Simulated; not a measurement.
Here is the system:

Starting cell, CaClF (space group P4/nmm):

```xyz
6
Lattice="3.7805 0.0000 0.0000 0.0000 3.7805 0.0000 0.0000 0.0000 6.6354" Properties=species:S:1:pos:R:3 pbc="T T T"
Ca     0.0000     1.8902     5.3325
Ca     1.8902     0.0000     1.3028
Cl     1.8902     0.0000     4.2645
Cl     0.0000     1.8902     2.3709
F      1.8902     1.8902     0.0000
F      0.0000     0.0000     0.0000
```

A phonon eigenvector at Γ is frozen into this cell: atom i moves by Q times the vector below, so Q is the largest atomic displacement, in Å. The cell is held.

```csv
atom,x,y,z
F5,0.000,0.000,-1.000
F6,0.000,0.000,1.000
```

Atoms not listed stay in place.

Level of theory: LDA (plane waves to 420 eV, PAW, scalar-relativistic). k mesh 9×9×5 (Γ-centred), Fermi-Dirac smearing 0.05 eV. E stands for the smeared free energy. CaClF was relaxed with its symmetry unable to fall. The zero of ΔE is the undisplaced structure.

The scan covers Q from -0.100 to 0.100 Å in 13 points.

**Question.** Is this a single well or a double well?

**Answer.** A single well with its minimum at or next to zero displacement.

**Question.** Which space group does the distorted structure have?

**Answer.** Pmmn (No. 59), lowered from P4/nmm.

**Question.** Is the energy the same for equal positive and negative displacements?

**Answer.** Even: the same for both signs.

**Question.** What is the energy change at Q = 0.100 Å?

**Answer.** 50.1 meV/cell.

**Question.** What harmonic wavenumber does the curvature at Q = 0 give?

**Answer.** 267 cm⁻¹.

(A displaced cell: forces are minus the slopes of the energy, force constants its curvatures, and phonons follow from these.)
